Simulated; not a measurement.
Below is a relaxed structure of WCl6. It was relaxed at this level from a cell as deposited in COD.

Theory: DFT PBE, scalar-relativistic, plane waves, PAW. Cutoff 420 eV, Γ-centred mesh, Gaussian smearing, no spin polarisation.

```
W Cl
1.0
     3.42906    1.97977    6.09092
    -3.42906    1.97977    6.09092
     0.00000   -3.95954    6.09092
W Cl
1 6
Cartesian
  0.0000 0.0000 0.0000
  -2.4005 -0.4028 10.8507
  0.8515 2.2803 10.8507
  1.5491 -1.8775 10.8507
  2.4005 0.4028 7.4221
  -0.8515 -2.2803 7.4221
  -1.5491 1.8775 7.4221
```

Energies over the elements count from the elements' standard structures at the same level (Cl₂ as a molecule), with no fitted energy shifts.

Question: Find its symmetry and describe it.

Answer: R-3 (No. 148). Conventional cell: a = 6.858 Å, c = 18.273 Å. W has 6 Cl at 2.31 Å; Cl has 1 W at 2.31 Å.

Question: What is its formation energy per atom?

Answer: −0.925 eV/atom. It lies below the elements, which doesn't yet make it stable against other compounds or structures.

Question: Is it a metal?

Answer: No, the gap on the 6×6×6 mesh is 1.88 eV.

The last run used a 6×6×6 mesh for its 7-atom cell and Gaussian smearing of 0.02 eV. Weakly bound directions are ill-defined at this level, which has no dispersion term. Spin–orbit coupling, which can matter for W, is left out. Kohn–Sham gaps at this level usually fall short of measured ones. Symmetry constrained the relaxation, so the result can be a saddle point.

Wall time of the runs with 7 atoms in the input, where recorded: PBE single point, 2 s; PBE cell relaxation (3 runs), 14 s to 2 min each. They ran on one thread of Arm Neoverse V2. Launch command: `dft run input.yaml --threads 1 --pin off --max-ram 2560MiB --backend cpu --events-out ev --progress --plain --runs-dir out`. The times give a sense of scale, and aren't a controlled comparison. The hosts were shared with other jobs. The program was a development build.
